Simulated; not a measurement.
In plane-wave PAW PBEsol, AlBN2 in the chalcopyrite structure (I-42d) relaxes to a = 4.088 Å, c = 7.617 Å. Al has 4 nearest neighbours from 1.88 Å (tetrahedral); B has 4 nearest neighbours from 1.60 Å (tetrahedral). Its formation energy from the elements is -1.17 eV/atom, with no fitted shifts.

It is gapped at this level: 2.69 eV (direct). The valence maximum lies at Γ and the conduction minimum at Γ. HSE06 on the same cell gives 4.06 eV. The electron mass is 0.35, 0.35, 0.42 mₑ (principal values). The hole mass is 0.39, 0.88, 0.88 mₑ (principal values).

An equation-of-state fit gives a bulk modulus of 268 GPa. The relaxed-ion elastic constants in GPa are C11 = 487, C12 = 158, C13 = 210, C33 = 333, C44 = 256, C66 = 216. The elastic constants imply a Debye temperature near 1180 K. Perturbation theory gives ε∞ = 4.84 (xx = yy), 4.93 (zz). Letting the ions move raises it to ε0 = 8.85 (xx = yy), 10.5 (zz). Born charges are Al +2.68, B +2.09, N -2.38 e. Without the LO–TO term the highest mode at Γ lies at 869 cm^-1.

The start of the workflow was typed in or built on a structure type; neither database checked (COD, Materials Project) lists it. Whether it is the stable phase at ambient conditions was not checked. The cell was relaxed with PBEsol under the symmetry of its start; whether a distortion lowers the energy is not shown. The references are the lowest solids computed at this level, not always the standard phases (solids in place of the gases).

Potentials: the earlier of the program's two PAW sets. The files were generated under PBE; for other functionals the program regenerates the frozen cores, and for LDA and PBEsol the local potential too.
